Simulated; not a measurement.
A plane-wave DFT run (scalar-relativistic PAW potentials unless the input names others): input and command.

```yaml
crystal:
  lattice:
    - [3.9578418725, 0.0, 0.0]
    - [-1.9789209363, 3.4275916058, 0.0]
    - [0.0, 0.0, 6.622130482]
  atoms:
    - { symbol: Ta, position: [0.3333333333, 0.6666666667, 0.25], spin: 1.05 }
    - { symbol: Ta, position: [0.6666666667, 0.3333333333, 0.75], spin: 1.05 }
    - { symbol: F, position: [0.0, 0.0, 0.25] }
    - { symbol: F, position: [0.0, 0.0, 0.75] }
    - { symbol: F, position: [0.3333333333, 0.6666666667, 0.5655600058] }
    - { symbol: F, position: [0.6666666667, 0.3333333333, 0.0655600058] }
    - { symbol: F, position: [0.3333333333, 0.6666666667, 0.9344399942] }
    - { symbol: F, position: [0.6666666667, 0.3333333333, 0.4344399942] }
basis:
  ecutwfc: 420
kpoints:
  mp_grid: { grid: [12, 12, 6] }
hamiltonian:
  xc: pbe
  dispersion: d3bj
scf:
  occupations: { method: gaussian, width: 0.1 }
output:
  forces: true
  eigenvalues: true
  stress: true
magnetization:
  spin_polarized: true
relax:
  adjacent_minimum: "off"
  f_tol: 0.01
  max_steps: 80
  cell: { stress_tol: 0.05 }
```

```bash
dft run input.yaml --threads 1 --pin off --max-ram 2560MiB --backend cpu --events-out ev --progress --plain --runs-dir out
```

Abridged log:
```
Basis set: ecut = 420 eV, 1763 PW (Γ), exchange–correlation on 54×54×90 points (8 copies of the dense FFT grid, shifted against one another)
Bands: 44, of which v1, the nominal top of the filled ones, is band 34 counted from 1 (33 counted from 0)
Symmetry: 24 space group operations
k-points: 76 of 864
SCF iter   1: F=—  HF=-24719.073797 eV  |F-HF|=—  |Δ(HF+E_count)|=         —  Δρ=7.60e-2 (↑7.60e-2 ↓6.93e-2) dr2=1.88e1  dr2_m=5.25e-2  M=2.090 μB ∫|m|=2.138 μB  β_m=0.30  ethr=3.10e-3  ⟨swp⟩=5.7  Hψ=27268  notcnv=0
Mixer restart at iter 1: flushing history
spin=Collinear: Kerker preconditioning applied to the charge; magnetization (m = ρ↑ − ρ↓) channel mixes plain (no charge-response kernel on spin).
SCF iter   2: F=—  HF=-24716.567801 eV  |F-HF|=—  |Δ(HF+E_count)|=    2.51e0  Δρ=4.02e-2 (↑4.02e-2 ↓3.09e-2) dr2=5.89e0  dr2_m=5.23e-2  M=2.378 μB ∫|m|=2.401 μB  β_m=0.45  ethr=3.10e-3  ⟨swp⟩=3.2  Hψ=13571  notcnv=0  defer=248
SCF iter   3: F=—  HF=-24715.221561 eV  |F-HF|=—  |Δ(HF+E_count)|=    1.35e0  Δρ=2.06e-2 (↑2.06e-2 ↓8.54e-3) dr2=9.55e-1  dr2_m=6.29e-2  M=3.010 μB ∫|m|=3.017 μB  β_m=0.71  ethr=3.10e-3  ⟨swp⟩=3.7  Hψ=14620  notcnv=0  defer=250
SCF iter   4: F=—  HF=-24715.262832 eV  |F-HF|=—  |Δ(HF+E_count)|=   4.13e-2  Δρ=8.20e-3 (↑7.41e-3 ↓8.20e-3) dr2=5.00e-2  dr2_m=3.42e-2  M=4.000 μB ∫|m|=4.024 μB  β_m=0.86  ethr=1.40e-3  ⟨swp⟩=3.2  Hψ=14407  notcnv=0  defer=243
SCF iter   5: F=—  HF=-24715.401296 eV  |F-HF|=—  |Δ(HF+E_count)|=         —  Δρ=4.29e-3 (↑4.02e-3 ↓4.29e-3) dr2=3.25e-2  dr2_m=2.26e-3  M=4.000 μB ∫|m|=4.090 μB  β_m=0.86  ethr=7.35e-5  ⟨swp⟩=2.0  Hψ=12598  notcnv=0  defer=258
Mixer restart at iter 5: flushing history
SCF iter   6: F=—  HF=-24715.400735 eV  |F-HF|=—  |Δ(HF+E_count)|=   5.61e-4  Δρ=3.21e-3 (↑3.21e-3 ↓2.89e-3) dr2=1.77e-2  dr2_m=2.45e-4  M=4.000 μB ∫|m|=4.099 μB  β_m=0.70  ethr=4.78e-5  ⟨swp⟩=2.0  Hψ=12436  notcnv=0  defer=283
SCF iter   7: F=—  HF=-24715.396868 eV  |F-HF|=—  |Δ(HF+E_count)|=   3.87e-3  Δρ=6.54e-4 (↑6.54e-4 ↓6.06e-4) dr2=1.40e-3  dr2_m=1.41e-4  M=4.000 μB ∫|m|=4.101 μB  β_m=0.85  ethr=2.60e-5  ⟨swp⟩=2.0  Hψ=10472  notcnv=0  defer=253
SCF iter   8: F=—  HF=-24715.397817 eV  |F-HF|=—  |Δ(HF+E_count)|=   9.49e-4  Δρ=2.06e-4 (↑2.06e-4 ↓1.68e-4) dr2=2.02e-4  dr2_m=1.85e-6  M=4.000 μB ∫|m|=4.105 μB  β_m=0.93  ethr=2.06e-6  ⟨swp⟩=2.3  Hψ=9719  notcnv=0  defer=256
   ...
SCF iter   5: F=—  HF=-24715.409954 eV  |F-HF|=—  |Δ(HF+E_count)|=   3.35e-7  Δρ=3.29e-6 (↑3.29e-6 ↓3.00e-6) dr2=2.71e-8  dr2_m=1.70e-10  M=4.000 μB ∫|m|=4.097 μB  β_m=0.91  ethr=1.48e-10  ⟨swp⟩=2.1  Hψ=9943  notcnv=0
SCF iter   6: F=-24715.409954 eV  HF=-24715.409954 eV  |F-HF|=2.84e-9  |Δ(HF+E_count)|=   1.91e-8  Δρ=1.76e-6 (↑1.76e-6 ↓1.65e-6) dr2=1.01e-8  dr2_m=6.66e-12  M=4.000 μB ∫|m|=4.097 μB  ethr=3.99e-11  ⟨swp⟩=1.8  Hψ=19093  notcnv=0
SCF 7 converged in 6 iterations: F = -24715.409954 eV  dr2 = 1.01e-8
relax step   7: F+E_penalty+E_count = -24715.40995378 eV  Δ(F+E_penalty+E_count) = -6.199e-4 eV  max|allowed force component| = 7.977e-5 eV/Å  Δτ_max = 0.0005 Å  P = -0.009 GPa  Ω = 88.235 Å³  energy of the carried Pulay correction = +5.570e-4 eV  (6 SCF iters, dr2 threshold 8.51e-8 eV, accepted)
SCF iter   1: F=—  HF=-24715.409543 eV  |F-HF|=—  |Δ(HF+E_count)|=         —  Δρ=5.42e-6 (↑5.42e-6 ↓5.21e-6) dr2=1.95e-8  dr2_m=6.02e-11  M=4.000 μB ∫|m|=4.097 μB  β_m=0.65  ethr=3.62e-9  ⟨swp⟩=3.8  Hψ=47977  notcnv=0
spin=Collinear: Kerker preconditioning applied to the charge; magnetization (m = ρ↑ − ρ↓) channel mixes plain (no charge-response kernel on spin).
SCF iter   2: F=—  HF=-24715.409543 eV  |F-HF|=—  |Δ(HF+E_count)|=   3.50e-8  Δρ=2.03e-6 (↑2.03e-6 ↓1.96e-6) dr2=6.14e-9  dr2_m=1.04e-11  M=4.000 μB ∫|m|=4.097 μB  β_m=0.57  ethr=2.86e-11  ⟨swp⟩=2.0  Hψ=10364  notcnv=0
SCF iter   3: F=—  HF=-24715.409543 eV  |F-HF|=—  |Δ(HF+E_count)|=   1.63e-9  Δρ=9.55e-7 (↑9.55e-7 ↓9.22e-7) dr2=1.79e-9  dr2_m=2.40e-12  M=4.000 μB ∫|m|=4.097 μB  β_m=0.75  ethr=9.03e-12  ⟨swp⟩=2.2  Hψ=8745  notcnv=0
SCF iter   4: F=—  HF=-24715.409543 eV  |F-HF|=—  |Δ(HF+E_count)|=  9.79e-10  Δρ=2.72e-7 (↑2.72e-7 ↓2.61e-7) dr2=3.26e-10  dr2_m=2.21e-13  M=4.000 μB ∫|m|=4.097 μB  β_m=0.88  ethr=2.64e-12  ⟨swp⟩=2.4  Hψ=9739  notcnv=0
SCF iter   5: F=—  HF=-24715.409543 eV  |F-HF|=—  |Δ(HF+E_count)|=  2.11e-10  Δρ=2.14e-7 (↑2.14e-7 ↓2.02e-7) dr2=1.31e-10  dr2_m=2.42e-13  M=4.000 μB ∫|m|=4.097 μB  β_m=0.82  ethr=1.00e-12  ⟨swp⟩=2.7  Hψ=10369  notcnv=0
SCF iter   6: F=-24715.409543 eV  HF=-24715.409543 eV  |F-HF|=1.82e-11  |Δ(HF+E_count)|=  3.27e-11  Δρ=3.63e-8 (↑3.63e-8 ↓2.83e-8) dr2=1.81e-12  dr2_m=1.15e-13  M=4.000 μB ∫|m|=4.097 μB  ethr=1.00e-12  ⟨swp⟩=4.0  Hψ=18937  notcnv=0
SCF 8 converged in 6 iterations: F = -24715.409543 eV  dr2 = 1.81e-12
SCF converged after 6 iterations
Magnetization: 4.0000 μB (36.0000 up, 32.0000 down)
Absolute magnetization: 4.1025 μB (∫|ρ↑−ρ↓|, with the PAW one-centre terms)
Spin contamination: 0.0146 ħ² per cell (⟨S²⟩ above its minimum at these occupations)
Per-site moments (μB) at R_I (Å): [(0.95297890, 0.86172692), (0.95297890, 0.86172692), (0.02268419, 0.93608185), (0.02268419, 0.93608185), (0.01323089, 0.86172692), (0.01323089, 0.86172692), (0.01323089, 0.86172692), (0.01323089, 0.86172692)]
Free energy (F): -24715.409543 eV
Harris-Foulkes:  -24715.409543 eV  (|F-HF|=1.82e-11)
Internal energy: -24715.389715 eV  (E = F + TS)
E sigma→0 (E₀):  -24715.399629 eV
Entropy (-TS):   -0.019828 eV (-2.479 meV/atom)
Fermi energy:    13.228708 eV
  E_disp       = -1.355829  (pairwise vdW)
--- Forces (eV/Å), atoms counted from 1 ---
  atom   1  Ta     0.00000000     0.00000000     0.00000000
  atom   2  Ta     0.00000000     0.00000000     0.00000000
  atom   3  F      0.00000000     0.00000000     0.00000000
  atom   4  F      0.00000000     0.00000000     0.00000000
  atom   5  F      0.00000000     0.00000000    -0.00008266
  atom   6  F      0.00000000     0.00000000    -0.00008266
  atom   7  F      0.00000000     0.00000000     0.00008266
  atom   8  F      0.00000000     0.00000000     0.00008266
--- Stress (GPa, compression-positive) ---
       -0.016894       0.000000       0.000000
        0.000000      -0.016894       0.000000
        0.000000       0.000000      -0.013944
  P = ⅓ Tr σ = -0.0159 GPa (-0.159 kbar)
--- Relaxed structure (6 steps of the walk, 5 accepted, 2 SCFs on fresh bases) ---
  F+E_penalty+E_count = -24715.40954298 eV   max|allowed force component| = 8.266e-5 eV/Å   (the final SCF, on the basis selected at the relaxed cell)
  cell:  # Å, volume = 88.2350 Å³
    - [3.93052442, 0.0, 0.0]
    - [-1.96526221, 3.40393400, 0.0]
    - [0.0, 0.0, 6.59491787]
  atoms:
    - { symbol: Ta, position: [0.33333333, 0.66666666, 0.25] }
    - { symbol: Ta, position: [0.66666666, 0.33333333, 0.75000000] }
    - { symbol: F, position: [0.0, 0.0, 0.25] }
    - { symbol: F, position: [0.0, 0.0, 0.75000000] }
    - { symbol: F, position: [0.33333333, 0.66666666, 0.56676436] }
    - { symbol: F, position: [0.66666666, 0.33333333, 0.06676436] }
    - { symbol: F, position: [0.33333333, 0.66666666, 0.93323563] }
    - { symbol: F, position: [0.66666666, 0.33333333, 0.43323563] }
```

Apart from outputs and empty bands, the input differs from a reference run on usual settings in hamiltonian.dispersion: not typed → "d3bj". The reference, at the same start, ended its own course with a relaxed volume of 11.24 Å³/atom, pressure -0.01 GPa, largest force 0.002 eV/Å, no gap on the mesh. This run converged in 61 SCF iterations over all its steps (reference: 23) with an energy at zero smearing 168 meV/atom below the reference's (the Hamiltonian itself differs), a relaxed volume of 11.03 Å³/atom, pressure -0.02 GPa, largest force 0.000 eV/Å, no gap on the mesh.

The run took 4.4 min on 1 thread of Intel(R) Xeon(R) Platinum 8488C (Sapphire Rapids) (shared host), peak memory 0.71 GiB.